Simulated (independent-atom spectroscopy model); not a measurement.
Microprobe k-ratios of CsLiMoO₄

Material: CsLiMoO₄, density 3.369 g/cm³ (from a DFT-relaxed cell). Simulated microprobe data: single-scattering Monte Carlo (8000 tracks, Dirac elastic cross sections, Joy-Luo stopping), k-ratios against notional pure-element standards, absorption on the way out, no fluorescence or Coster-Kronig feeding. H to Be give no line. Absorption of lines under 1 keV comes from tables that are poor there, so their k-ratios are uncertain by tens of per cent; lines near an edge of the matrix are ill-defined too.

Input settings:

```yaml
task: "epma"
elements: ["Cs", "Li", "Mo", "O"]
counts: [1, 1, 1, 4]
density: 3.369   # g/cm^3
beam_energy: 20.0   # keV
take_off_angle: 40   # deg
```

Beam 20 keV at normal incidence, take-off angle 40°.

```tsv
line	mass share (%)	k-ratio	k / mass fraction	escaping fraction	mean depth (nm)
Cs Lα	44.3	0.379	0.85	0.85	750
Mo Lα	32.0	0.268	0.84	0.67	820
O Kα	21.3	0.0374	0.18	0.07	910
```

Run: 0.90 s of CPU time on 1 thread of Intel(R) Xeon(R) Processor @ 2.60GHz (shared host), peak memory 0.87 GiB. The time includes the standards where they had not yet been cached.
